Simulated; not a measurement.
Ge$_{3}$N$_{4}$ (P6_3/m), relaxed with LDA (plane waves, PAW): a = b = 7.9910 Å, c = 3.0595 Å, α = β = 90.00°, γ = 120.00°.

```
Property                         Value
-------------------------------  -----
gap (eV)                          2.38
ΔH_f (eV/atom)                   -0.30
B₀ by P(V) fit (GPa)               197
K_Hill (GPa)                       199
G_Hill (GPa)                      83.1
electron conductivity mass (mₑ)   0.27
Θ_D (K)                            571
```

The same phase is relaxed and computed with PBEsol in the same code. What are the cell and these values now?

a = b = 8.0566 Å, c = 3.0846 Å, α = β = 90.00°, γ = 120.00°.

gap (eV): 2.09
ΔH_f (eV/atom): -0.15
B₀ by P(V) fit (GPa): 186
K_Hill (GPa): 187
G_Hill (GPa): 79.8
electron conductivity mass (mₑ): 0.25
Θ_D (K): 561

All cells were relaxed under the symmetry of their starts (and spin orders); stability against distortions was not tested throughout. Spin–orbit coupling is left out wherever it is not named.

Potentials: the later of the program's two PAW sets.

The program is a plane-wave DFT code.

Formation energies count from the lowest solids of the elements computed at the same level, not from gases.
